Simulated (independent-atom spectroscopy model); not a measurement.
Simulated for a thin foil from relativistic binary-encounter-Bethe cross sections with tabulated yields, Coster-Kronig feeding and branching; no absorption or detector response. Only a fixed set of main lines is modelled (Kα, Kβ; from Sc Lℓ, Lη, Lα, Lβ1-4,6,15, Lγ1-3; from Gd Mα and Mβ, which are rough), and Siegbahn partners within 80 eV are merged at their weighted mean. Lines under 0.5 % are left out. Conditions: 120 keV beam, spectrum up to 20 keV.

**Question.** Which composition gives this spectrum?

| energy (keV) | relative intensity |
| --- | --- |
| 0.183 | 12.1 |
| 2.503 | 3.7 |
| 2.660 | 1.1 |
| 2.838 | 100.0 |
| 2.990 | 37.1 |
| 3.062 | 8.6 |
| 3.087 | 0.69 |
| 3.172 | 8.1 |
| 3.329 | 3.1 |
| 3.553 | 1.5 |

In this model the signal per atom, relative to the largest, is 0.304 for the peak at 0.183, 1.00 for the peak at 2.838.

A. BPd₆
B. BPd₂
C. B₂Pd₅
D. BPd₅

**Answer.** C. Assignments: 0.183 B Kα1,2, 2.503 Pd Lℓ, 2.660 Pd Lη, 2.838 Pd Lα1,2, 2.990 Pd Lβ1, 3.062 Pd Lβ3,4, 3.087 Pd Lβ6, 3.172 Pd Lβ2,15, 3.329 Pd Lγ1, 3.553 Pd Lγ2,3. Intensity over signal per atom gives B 12.1/0.304 ≈ 40, Pd 100.0/1.00 ≈ 100, in the ratio 2 : 5.
